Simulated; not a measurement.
A starting guess for PbF2:

```
CELL_PARAMETERS angstrom
      0.00000     2.88789     2.88789
      2.88789     0.00000     2.88789
      2.88789     2.88789     0.00000
ATOMIC_POSITIONS crystal
  Pb 0.00000 0.00000 0.00000
  F  0.25000 0.25000 0.25000
  F  0.75000 0.75000 0.75000
```

### Question
What pressure does PBEsol (plane waves, PAW) find here?

### Answer
5.6 GPa.

### Question
Cell and atoms are relaxed under the start's symmetry. What changes?

### Answer
The volume grows by 6.5 % and the energy changes by -17 meV/atom; space group Fm-3m. Structure at the end of this first relaxation, on a 7×7×7 k-mesh:
```
CELL_PARAMETERS angstrom
      0.00000     2.94901     2.94901
      2.94901     0.00000     2.94901
      2.94901     2.94901     0.00000
ATOMIC_POSITIONS crystal
  Pb 0.00000 0.00000 0.00000
  F  0.25000 0.25000 0.25000
  F  0.75000 0.75000 0.75000
```

Symmetry was held in the PBEsol relaxation. Scalar-relativistic: spin–orbit coupling is off unless named, which matters more the heavier the elements.

Potentials: the later of the program's two PAW sets.
